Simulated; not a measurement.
# AcAs (WC-type structure)

Method: PBEsol, scalar-relativistic; no spin polarisation; PAW, 600 eV, 8×8×8 k-mesh, Gaussian smearing of 0.05 eV. The datasets are the program's generated set soft_2.

```yaml
crystal:
  lattice:
    - [4.32468, 0.00000, 0.00000]
    - [-2.16234, 3.74528, 0.00000]
    - [0.00000, 0.00000, 3.96205]
  atoms:
    - { symbol: Ac, position: [0.00000, 0.00000, 0.00000] }
    - { symbol: As, position: [0.66667, 0.33333, 0.50000] }
```

The cell came from substitution into a structure type; whether the compound takes it is for experiment to say.

The cell is relaxed to zero pressure at this level.

The cell has space group P-6m2 (read at 0.01 Å). In it the stress is -0.02, -0.02, 0.03, 0.00, 0.00, 0.00 GPa and the largest force component 0.000 eV/Å. Each change below starts from this cell, without further relaxation. Stress is in GPa, positive in compression, in the order xx, yy, zz, yz, xz, xy; energies are counted from the cell above and are free energies with the smearing's entropy, which match forces and stress in a metal.

Task: What happens when atom 2 (As) is moved by 0.02 Å along y?

Result: The energy changes by 0.6 meV per cell, and the force on it along the shift is -0.059 eV/Å (−F/u = 2.94 eV/Å²). Stress: -0.16, 0.13, 0.04, 0.00, 0.00, 0.00.
```
atom  Fx (eV/Å)      Fy     Fz
 Ac1      0.000   0.059  0.000
 As2      0.000  -0.059  0.000
```

Task: A single strain component, atoms carried along, gave the stress 0.87, 1.94, 0.63, 0.00, 0.00, 0.00. Which component, and about how large?

Result: An engineering strain of -2 % in yy; the energy changes by 7.6 meV per cell.

For elements this heavy, spin–orbit coupling would shift levels and gaps; it isn't included here.

Cost: 3 timed runs behind this (PBEsol single point; inputs of 2 atoms) needed 4.4 to 6.9 s of wall time each, on 4 threads (processor not recorded). The program was a development build.
